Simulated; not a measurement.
Starting cell, YN (rock salt):

```
YN
1.0
    0.00000     4.90583     4.90583
    2.45292     0.00000     2.45292
    2.45292     2.45292     0.00000
Y N
2 2
Cartesian
  0.00000   0.00000   0.00000
  2.45292   4.90583   2.45292
  2.45292   2.45292   2.45292
  2.45292   4.90583   4.90583
```

A phonon eigenvector at L = (0.5, 0.0, 0.0) is frozen into this cell: atom i moves by Q times the vector below, so Q is the largest atomic displacement, in Å. The cell is held. It is one choice among 2 degenerate patterns. (q is in reciprocal vectors of the primitive cell; the cell shown is doubled to hold the pattern.)

| atom | x | y | z |
|---|---|---|---|
| N3 | -0.285 | 0.520 | -0.805 |
| N4 | 0.285 | -0.520 | 0.805 |

Atoms not listed stay in place.

The numbers are results of PBE (plane waves to 420 eV, PAW, scalar-relativistic), not measurements. k mesh 6×12×12 (Γ-centred), Fermi-Dirac smearing 0.05 eV. The relaxation of YN began in P3_121 and ended in this group. YN is run without spin polarisation. YN was relaxed with its symmetry unable to fall.

| Q (Å) | −dE/dQ from forces (eV/Å) |
|---|---|
| -0.100 | 1.391 |
| -0.083 | 1.156 |
| -0.067 | 0.923 |
| -0.050 | 0.692 |
| -0.033 | 0.461 |
| -0.017 | 0.230 |
| 0.000 | 0.000 |
| 0.017 | -0.230 |
| 0.033 | -0.461 |
| 0.050 | -0.692 |
| 0.067 | -0.923 |
| 0.083 | -1.156 |
| 0.100 | -1.391 |

**Question.** What harmonic wavenumber does the curvature at Q = 0 give?

**Answer.** 366 cm⁻¹. E″ = 13.81 eV/Å², M = Σ mᵢ|uᵢ|² = 28.0 u, ν̃ = 521.5·√(|E″|/M).

(For displaced atoms, the force is minus the slope of the energy, and its curvature is a force constant, which sets phonon frequencies.)
